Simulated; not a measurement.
**ZrB2: computed property card**

ZrB2:
```xyz
6
Lattice="3.0506 0.0000 0.0000 -1.5253 2.6419 0.0000 0.0000 0.0000 8.5041" Properties=species:S:1:pos:R:3 pbc="T T T"
Zr     1.5253     0.8806     6.3780
Zr     0.0000     1.7613     2.1260
B      1.5253     0.8806     4.0167
B      0.0000     1.7613     4.4874
B      0.0000     1.7613     8.2687
B      1.5253     0.8806     0.2353
```

Space group P6_3/mmc (No. 194); conventional cell a = 3.0506 Å, b = 3.0506 Å, c = 8.5041 Å, α = 90.00°, β = 90.00°, γ = 120.00°.

Method: PBEsol in a plane-wave PAW code. The cell and atoms are relaxed at this level. Other levels are named where they apply.

### Cell and energy

| Quantity | Value |
|---|---|
| Volume per atom | 11.42 Å³ |
| Density | 5.47 g/cm³ |
| Formation energy from the elements (no fitted shifts) | -0.17 eV/atom |

### Electronic structure

| Property | Value |
|---|---|
| Electronic character | metallic (no gap) |
| Density of states at the Fermi level | 0.54 states/eV per atom (mean over ±0.08 eV) |

### Mechanics

| Quantity | Result |
|---|---|
| Bulk modulus (Birch–Murnaghan fit) | 175 GPa |
| Pressure derivative B′ | 3.7 |
| Elastic constants (relaxed ions, GPa) | C11 = 234, C12 = 188, C13 = 70.1, C33 = 490, C44 = 76.0 |
| Mechanical stability | stable (all eigenvalues of C positive) |
| Hill bulk and shear moduli | 178 and 59.7 GPa |
| Young's modulus | 161 GPa |
| Poisson's ratio | 0.35 |
| Debye temperature from the elastic constants | 491 K |

The start of the workflow was typed in or built on a structure type; neither database checked (COD, Materials Project) lists it. It is not the phase usual at ambient conditions (space group No. 191). Symmetry was held in the PBEsol relaxation; whether a distortion lowers the energy is not shown. No spin polarisation was allowed. As this level gives no gap, shear constants depend on the k-mesh and smearing (Fermi–Dirac, 0.1 eV here). On the denser mesh and wider smearing of the elastic run this cell carries a stress of 0.4 GPa. The references are the lowest solids computed at this level, not always the standard phases. Spin–orbit coupling is left out wherever it is not named.

Potentials: the earlier of the program's two PAW sets. The files were generated under PBE; for other functionals the program regenerates the frozen cores, and for LDA and PBEsol the local potential too.
